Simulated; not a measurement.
In plane-wave PAW PBE+D3(BJ), AlN in the rock salt structure (Fm-3m) relaxes to a = 4.034 Å. Al has 6 nearest neighbours from 2.02 Å (octahedral); N has 6 nearest neighbours from 2.02 Å (octahedral). Its formation energy from the elements is -1.34 eV/atom, with no fitted shifts.

It is gapped at this level: 4.69 eV (indirect). The valence maximum lies at Γ and the conduction minimum at X (3 equivalent valleys). The electron mass is 0.34, 0.34, 0.58 mₑ (principal values).

An equation-of-state fit gives a bulk modulus of 264 GPa.

This is a known high-pressure phase of the composition, computed here at zero pressure and temperature. The PBE+D3(BJ) relaxation kept the symmetry of its start; whether a distortion lowers the energy is not shown. The volume moved by -38 % from the start of the relaxation. The references are the lowest solids computed at this level, not always the standard phases (solids in place of the gases).

Potentials: the earlier of the program's two PAW sets.
